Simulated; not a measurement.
Consider the following.

Starting cell, FeS$_{2}$ (marcasite type, space group Pnnm):

```
FeS2
1.0
    4.36748     0.00000     0.00000
    0.00000     5.33315     0.00000
    0.00000     0.00000     3.34441
Fe S
2 4
Cartesian
  2.18374   2.66657   1.67221
  0.00000   0.00000   0.00000
  3.08858   4.66344   1.67221
  0.90484   3.33628   0.00000
  3.46264   1.99686   0.00000
  1.27890   0.66971   1.67221
```

In this cell atom 3 (S, nearest neighbour Fe at 2.192 Å; its periodic images, 3.3 Å or more away, move with it) is moved by s along Cartesian x, unit vector (1.000, 0.000, 0.000); all other atoms and the cell stay fixed.

Calculation: PBEsol (plane waves to 420 eV, PAW, scalar-relativistic). k mesh 6×5×8 (Γ-centred), Fermi-Dirac smearing 0.05 eV. Energies are smeared free energies. As the smearing reaches across the gap at some points, energies and forces of such displacements shift with the k mesh and the smearing. FeS2 is run without spin polarisation. FeS2 was relaxed with its symmetry unable to fall. Relaxed FeS2 has the space group of a phase filed in the COD or a table of measured cells, and wasn't matched to it further. The zero of ΔE is the undisplaced structure.

The scan covers s from -0.660 to 0.660 Å in 11 points.

Question: Is this a single well or a double well?

Answer: A single well with its minimum at or next to zero displacement.

Question: Is the energy the same for displacements of ±0.660 Å, and if not, which side lies higher?

Answer: Not even: the negative side lies higher at ±0.660 Å. With its periodic images moving along, the atom's site symmetry in this cell is m.

Question: What force acts on the atom along the line at s = -0.660 Å?

Answer: 11.4 eV/Å.

Question: What is the force constant k = d²E/ds² of this move at s = 0?

Answer: 14.6 eV/Å².

(For displaced atoms, the force is minus the slope of the energy, and its curvature is a force constant, which sets phonon frequencies.)
